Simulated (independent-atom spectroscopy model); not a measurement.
## Ti₂FeB₂Ru₃Rh₂: electron backscattering and penetration

Material: Ti₂FeB₂Ru₃Rh₂, density 9.161 g/cm³ (from a DFT-relaxed cell). Monte Carlo simulation with 6000 electron tracks, free-atom Dirac elastic cross sections and the Joy-Luo stopping power; no straggling, secondaries or channelling.

Input settings:

```yaml
task: "sem"
elements: ["Ti", "Fe", "B", "Ru", "Rh"]
counts: [2, 1, 2, 3, 2]
density: 9.161   # g/cm^3
beam_energy: [7, 25, 50]   # keV
tilt: 0   # deg
```

Beam tilt 0° from the normal.

```csv
beam (keV),backscatter coefficient,mean exit energy / beam energy,depth holding 99 % of tracks (nm),median deposition depth (nm),radius holding 90 % of exits (nm)
7,0.34,0.71,180,57,100
25,0.35,0.72,1400,440,810
50,0.35,0.71,4600,1400,2600
```

Run: 3.2 s of CPU time on 1 thread of Intel(R) Xeon(R) Processor @ 2.60GHz (shared host), peak memory 0.87 GiB.
